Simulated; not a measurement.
**Does relaxation matter for the field gradients of La2In8Rh?**

Start: a measured structure from the Crystallography Open Database (COD), taken as it stands.

```cif
data_structure
_symmetry_space_group_name_H-M 'P 1'
_symmetry_Int_Tables_number 1
_cell_length_a 4.6980
_cell_length_b 4.6980
_cell_length_c 12.3440
_cell_angle_alpha 90.000
_cell_angle_beta 90.000
_cell_angle_gamma 90.000
_cell_volume 272.45
loop_
_atom_site_label
_atom_site_type_symbol
_atom_site_fract_x
_atom_site_fract_y
_atom_site_fract_z
_atom_site_occupancy
La1 La 0.00000 0.00000 0.30627 1
La2 La 0.00000 0.00000 0.69373 1
In3 In 0.50000 0.00000 0.50000 1
In4 In 0.00000 0.50000 0.50000 1
In5 In 0.50000 0.00000 0.11788 1
In6 In 0.00000 0.50000 0.11788 1
In7 In 0.50000 0.00000 0.88212 1
In8 In 0.00000 0.50000 0.88212 1
In9 In 0.50000 0.50000 0.30368 1
In10 In 0.50000 0.50000 0.69632 1
Rh11 Rh 0.00000 0.00000 0.00000 1
```

Sites (sets of like atoms) are named by element and the number of their first atom in this list.

All values are calculated (DFT, PBE, plane waves and PAW, scalar-relativistic, 420 eV cutoff, Γ-centred 7×7×3 k-points, Fermi–Dirac smearing 0.05 eV), not measured.

The largest force at the start is 0.17 eV/Å. Relaxing the ions at fixed cell moves them by 0.052 Å at most (atom 9, In) and 0.025 Å rms. End positions:

```
CELL_PARAMETERS angstrom
4.69800 0.00000 0.00000
0.00000 4.69800 0.00000
0.00000 0.00000 12.34400
ATOMIC_POSITIONS crystal
La 0.00000 0.00000 0.30651
La 0.00000 0.00000 0.69349
In 0.50000 0.00000 0.50000
In 0.00000 0.50000 0.50000
In 0.50000 0.00000 0.11949
In 0.00000 0.50000 0.11949
In 0.50000 0.00000 0.88051
In 0.00000 0.50000 0.88051
In 0.50000 0.50000 0.30792
In 0.50000 0.50000 0.69208
Rh 0.00000 0.00000 0.00000
```

| site | atom | moved (Å) | first shell before | first shell after | V_zz before (10²¹ V/m²) | η before |
| --- | --- | --- | --- | --- | --- | --- |
| La | 1 | 0.003 | 12 In at 3.31–3.35 Å, 1 Rh at 3.78 Å | 12 In at 3.29–3.35 Å, 1 Rh at 3.78 Å | -0.32 | 0.00 |
| In3 | 3 | 0.000 | 8 In at 3.32–3.37 Å, 4 La at 3.35 Å | 8 In at 3.32–3.34 Å, 4 La at 3.35 Å | 11.89 | 0.17 |
| In5 | 5 | 0.020 | 2 Rh at 2.76 Å, 7 In at 2.91–3.32 Å, 2 La at 3.31 Å | 2 Rh at 2.77 Å, 7 In at 2.95–3.32 Å, 2 La at 3.29 Å | 20.8 | 0.36 |
| In9 | 9 | 0.052 | 8 In at 3.28–3.37 Å, 4 La at 3.32 Å | 8 In at 3.31–3.34 Å, 4 La at 3.32 Å | 9.03 | 0.00 |
| Rh | 11 | 0.000 | 8 In at 2.76 Å | 8 In at 2.77 Å | -1.55 | 0.00 |

Problem. What are V_zz and η after the relaxation?

Solution. 

```tsv
site	atom	V_zz after	η after	change of V_zz
La	1	-0.45	0.00	-0.13
In3	3	11.65	0.10	-0.24
In5	5	20.6	0.37	-0.26
In9	9	9.01	0.00	-0.02
Rh	11	-1.55	0.00	0.00
```

The largest change of V_zz is on In5, from 20.8 to 20.6. The whole tensor moves most on In3, by 0.54 along its most changed direction. In per cent, |V_zz| changes by -2 to 0 on In (all sites that start above 2).

The run finds no gap above 0.1 eV (a metal, or nearly one), so the gradients can move by 10 % or more with the k-mesh. Without spin–orbit coupling (the program notes it for In, La and Rh) the gradients can shift by some per cent, and by up to a factor of two, as the program warns. With these PAW files V_zz is typically within 2 to 3 % of all-electron values, but misses above 10 % occur on Rh.

Run times: of two timed runs behind this (inputs of 11 atoms), the shorter took 47 s of wall time and the longer 1.7 min, on one thread of Arm Neoverse V2. Launch command: `dft run input.yaml --threads 1 --pin off --max-ram 3072MiB --backend cpu --events-out ev --progress --plain --runs-dir out`. The hosts were shared, so the times are rough. The program was a development build.
